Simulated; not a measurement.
AlSi₃C₃N (P3m1), relaxed with PBEsol (plane waves, PAW): a = 3.107 Å, b = 3.107 Å, c = 10.069 Å, α = 90.00°, β = 90.00°, γ = 120.00°.

| Quantity | Value |
|---|---|
| ΔH_f (eV/atom) | -0.25 |

Q: The same phase is relaxed and computed with r²SCAN in the same code. What are the cell and these values now?

A: a = b = 3.107 Å, c = 10.055 Å, α = β = 90.00°, γ = 120.00°.

* **ΔH_f (eV/atom)**: -0.30

Typed or built starts, not in the databases checked: AlSi3C3N, P3m1 (Pearson symbol hP8). All cells were relaxed under the symmetry of their starts (and spin orders); stability against distortions was not tested throughout.

Potentials: the earlier of the program's two PAW sets. The files were generated under PBE; for other functionals the program regenerates the frozen cores, and for LDA and PBEsol the local potential too.

The program is a plane-wave DFT code.

Formation energies count from the lowest solids of the elements computed at the same level, not from gases.
